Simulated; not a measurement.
## How the vibrations of ScB₂ change with volume

The calculation used DFT LDA, scalar-relativistic, plane waves, PAW. Cutoff 420 eV, 18×18×12 k-points (Γ-centred), Fermi-Dirac smearing of 0.15 eV. No spin polarisation. Phonons by linear response, acoustic sum rule imposed.

Relaxed structure:
```
Sc B
1.0
     3.09882    0.00000    0.00000
    -1.54941    2.68365    0.00000
     0.00000    0.00000    3.45825
Sc B
1 2
Direct
  0.00000 0.00000 0.00000
  0.33333 0.66667 0.50000
  0.66667 0.33333 0.50000
```

In a metal, frequencies depend on the k mesh and the smearing, soft modes most.

Cells at 0.98 and 1.02 times the equilibrium volume were relaxed in shape and atoms as far as symmetry leaves them free; γ = −d ln ν / d ln V, modes matched by rank.

Q: Give the optical frequencies at Γ (cm⁻¹) at the three volumes and the mode Grüneisen parameters.

A:
| 0.98 V | V | 1.02 V | γ | degeneracy |
| --- | --- | --- | --- | --- |
| 445 | 432 | 420 | 1.40 | 2 |
| 461 | 443 | 426 | 1.95 | 1 |
| 639 | 628 | 618 | 0.80 | 1 |
| 814 | 791 | 769 | 1.42 | 2 |

Q: What pressures hold the two strained cells, and what bulk modulus follows?

A: 4.40 GPa at 0.98 V and -4.00 GPa at 1.02 V, so B = −dP/d ln V ≈ 210 GPa.

Wall time of the runs, where recorded: LDA cell relaxation (3 atoms), 24 s; LDA fixed-volume relaxation (2 runs, 3 atoms), 26 to 28 s each; LDA phonon run (3 runs), 88 to 94 s each. They ran on one thread of Arm Neoverse V1. The times give a sense of scale, and aren't a controlled comparison. The hosts were shared with other jobs. The program was a development build.
